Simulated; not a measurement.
**Ca2La2MgTi3O12 — La-139 NMR of the central transition**

Cell: a Materials Project structure (computed, not necessarily an observed phase), atoms as given.

```
Ca La Mg Ti O
1.0
     5.52575    0.00000    0.00000
     0.00928    5.56496    0.00000
     0.00577    0.00763    7.82857
Ca La Mg Ti O
2 2 1 3 12
Direct
  0.49428 0.53151 0.75815
  0.98932 0.96419 0.24177
  0.00999 0.03269 0.76171
  0.50362 0.47588 0.23880
  0.00007 0.50123 0.99979
  0.50145 0.00042 0.49911
  0.00071 0.50268 0.50136
  0.50037 0.99939 0.00056
  0.57481 0.98243 0.74608
  0.91985 0.48267 0.73885
  0.41836 0.01299 0.25395
  0.07558 0.51784 0.26056
  0.22505 0.79026 0.96210
  0.28557 0.28143 0.54271
  0.78068 0.21374 0.45669
  0.70902 0.72237 0.03794
  0.77804 0.20610 0.04084
  0.71738 0.72070 0.45919
  0.22104 0.78303 0.54141
  0.29482 0.27845 0.95844
```

Atom numbers follow the list; atoms alike are taken as one site, whose name carries the number of the first.

All values are calculated (DFT, r2SCAN, plane waves and PAW, scalar-relativistic, 500 eV cutoff, Γ-centred 4×4×3 k-points, Fermi–Dirac smearing 0.02 eV), not measured.

La-139 has I = 7/2 and Q = 206.0 mb (Pyykkö 2018); at 35.2 T its Larmor frequency is ν₀ = 213.4 MHz (from the bare nuclear moment; shielding lowers the observed one by a per cent or two). Only the quadrupole interaction is simulated: positions count from each site's isotropic chemical shift, and shift anisotropy, dipolar and J coupling are left out.

(1) Simulate the second-order pattern (static powder, Gaussian broadening 6 kHz) of site La4 (12 O at 2.38–3.31 Å; also 1 Ti at 3.24 Å).

## Answers

(1) The calculation gives C_Q = -55.5 MHz and η = 0.38, so ν_Q = 3.97 MHz and the centre of gravity lies at -181 ppm (-38.7 kHz).

| offset (kHz) | height |
| --- | --- |
| -186.5 | 0 |
| -179.0 | 0 |
| -171.5 | 11 |
| -164.1 | 37 |
| -156.6 | 41 |
| -149.2 | 42 |
| -141.7 | 44 |
| -134.2 | 45 |
| -126.8 | 48 |
| -119.3 | 50 |
| -111.8 | 53 |
| -104.4 | 56 |
| -96.9 | 61 |
| -89.4 | 68 |
| -82.0 | 83 |
| -74.5 | 94 |
| -67.1 | 75 |
| -59.6 | 66 |
| -52.1 | 62 |
| -44.7 | 59 |
| -37.2 | 57 |
| -29.7 | 56 |
| -22.3 | 55 |
| -14.8 | 55 |
| -7.3 | 55 |
| 0.1 | 54 |
| 7.6 | 45 |
| 15.1 | 45 |
| 22.5 | 49 |
| 30.0 | 53 |
| 37.4 | 61 |
| 44.9 | 78 |
| 52.4 | 100 |
| 59.8 | 58 |
| 67.3 | 46 |
| 74.8 | 41 |
| 82.2 | 36 |
| 89.7 | 10 |
| 97.2 | 0 |
| 104.6 | 0 |

At this cell the principal stresses reach 5 GPa in size with r2SCAN, which can matter for small gradients. The largest force is 0.3 eV/Å, so the atoms aren't at the calculated equilibrium and relaxing them would move these values. Without spin–orbit coupling (the program notes it for La) the gradients can shift by some per cent, and by up to a factor of two, as the program warns.

The run took 3 min of wall time (3 min of CPU time) and 1.3 GiB at its peak, on 1 thread of Intel Xeon Platinum 8259CL CPU @ 2.50GHz (Skylake/Cascade Lake) (x86_64; 32 cores open to the job, memory cap 2.5 GiB, no GPU), a shared host with a load of 0.4 a core.
